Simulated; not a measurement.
CaO (CsCl type, Pm-3m) is relaxed with the unnamed program at the PBEsol level (PAW). What lattice parameters of the conventional cell result?

a = 2.888 Å.

Is it a metal or does it have a gap at this level?

A gap of 2.69 eV, indirect.

This is a known high-pressure phase of the composition, computed here at zero pressure and temperature. The PBEsol relaxation kept the symmetry of its start. At this level the phase is dynamically unstable (imaginary phonons).

Potentials: the earlier of the program's two PAW sets. The files were generated under PBE; for other functionals the program regenerates the frozen cores, and for LDA and PBEsol the local potential too.
